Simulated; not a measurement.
Molecular dynamics on a 1×1×1 supercell (4 atoms) of Ba2NCl (R-3m), relaxed with r2SCAN. Forces come from PBEsol: a Langevin thermostat at fixed volume, 1000 K, steps of 2 fs. Spin polarisation is off, nuclei are classical, and the run is far too short for thermal averages.

```yaml
crystal:
  lattice:
    - [2.0515737744, 1.1844766709, 7.6233773978]
    - [-2.0515737744, 1.1844766709, 7.6233773978]
    - [0.0, -2.3689533418, 7.6233773978]
  atoms:
    - { symbol: Ba, position: [0.2310425535, 0.2310425535, 0.2310425535] }
    - { symbol: Ba, position: [0.7689574465, 0.7689574465, 0.7689574465] }
    - { symbol: "N", position: [0.5, 0.5, 0.5] }
    - { symbol: Cl, position: [0.0, 0.0, 0.0] }
kpoints:
  mp_grid: { grid: [4, 4, 4] }
hamiltonian:
  xc: pbesol
scf:
  occupations: { method: fermi_dirac, width: 0.086 }
md:
  ensemble: nvt_langevin
  temperature: 1000
  timestep: 2.0
  n_steps: 20
  initial_velocities: maxwell_boltzmann
  seed: 5253
```

Command: `dft run input.yaml --threads 4 --pin off --max-ram 4608MiB --backend cpu --events-out ev --progress --plain --runs-dir out`. It took 57 s on 4 threads of Arm Neoverse N1, on a shared host, load about 0.9 per core; peak host memory 0.44 GiB.

| step | t (fs) | T (K) | free energy F from step 0 (meV/atom) | kinetic energy (meV/atom) | largest force (eV/Å) |
| --- | --- | --- | --- | --- | --- |
| 0 | 0 | 750 | 0.0 | 96.9 | 0.05 |
| 1 | 2 | 937 | 0.6 | 121.1 | 0.16 |
| 2 | 4 | 911 | 1.9 | 117.7 | 0.28 |
| 3 | 6 | 992 | 3.9 | 128.2 | 0.38 |
| 4 | 8 | 1008 | 6.8 | 130.3 | 0.49 |
| 5 | 10 | 1101 | 10.5 | 142.3 | 0.60 |
| 6 | 12 | 1140 | 15.1 | 147.4 | 0.71 |
| 7 | 14 | 1019 | 20.2 | 131.8 | 0.81 |
| 8 | 16 | 1232 | 26.1 | 159.2 | 0.91 |
| 9 | 18 | 1115 | 32.7 | 144.1 | 1.01 |
| 10 | 20 | 952 | 38.9 | 123.1 | 1.10 |
| 11 | 22 | 684 | 44.0 | 88.4 | 1.18 |
| 12 | 24 | 703 | 48.5 | 90.9 | 1.25 |
| 13 | 26 | 526 | 52.2 | 68.0 | 1.30 |
| 14 | 28 | 422 | 55.1 | 54.5 | 1.35 |
| 15 | 30 | 403 | 57.5 | 52.1 | 1.39 |
| 16 | 32 | 353 | 59.4 | 45.7 | 1.42 |
| 17 | 34 | 412 | 60.8 | 53.3 | 1.45 |
| 18 | 36 | 408 | 62.3 | 52.8 | 1.47 |
| 19 | 38 | 410 | 63.8 | 53.0 | 1.49 |
| 20 | 40 | 430 | 65.3 | 55.6 | 1.51 |

The temperature starts at 750 K, is lowest at step 16 (353 K, 32 fs) and ends at 430 K. The first value is 3/4 of the setting, since velocities are drawn without the motion of the centre of mass and T is counted over all atoms. By the last step the atoms have moved 0.14 Å in the root mean square, the drift of the whole cell taken out, 0.20 Å at most.

Positions (Å) and forces (eV/Å) at step 20:
```
Ba  -0.043  -0.106   5.454     0.103   0.179  -1.482
Ba   0.082   0.062  17.463    -0.061  -0.008   1.508
N    0.009  -0.139  11.524     0.014  -0.098  -0.326
Cl   0.050  -0.026  -0.033    -0.057  -0.073   0.300
```
